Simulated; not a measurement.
A starting guess for GePd:

```xyz
2
Lattice="3.0904 0.0000 0.0000 0.0000 3.0904 0.0000 0.0000 0.0000 3.0904" Properties=species:S:1:pos:R:3 pbc="T T T"
Pd     0.0000     0.0000     0.0000
Ge     1.5452     1.5452     1.5452
```

Task: What pressure does plane-wave PAW PBE find here?

Result: 12.4 GPa.

Task: Cell and atoms are relaxed under the start's symmetry. What changes?

Result: The volume grows by 8.5 % and the energy changes by -44 meV/atom; space group Pm-3m. Structure at the end of this first relaxation, on a coarse k-mesh:
```xyz
2
Lattice="3.1752 0.0000 0.0000 0.0000 3.1752 0.0000 0.0000 0.0000 3.1752" Properties=species:S:1:pos:R:3 pbc="T T T"
Pd     0.0000     0.0000     0.0000
Ge     1.5876     1.5876     1.5876
```

The cell is a constructed one: a structure type filled with these elements; neither database checked (COD, Materials Project) lists it. COD files the formula under space group No. 62, so this cell is another polymorph or a model. Its standing as an ambient phase is unchecked. The PBE relaxation kept the symmetry of its start; whether a distortion lowers the energy is not shown. The run is not spin-polarised.

Potentials: the earlier of the program's two PAW sets.
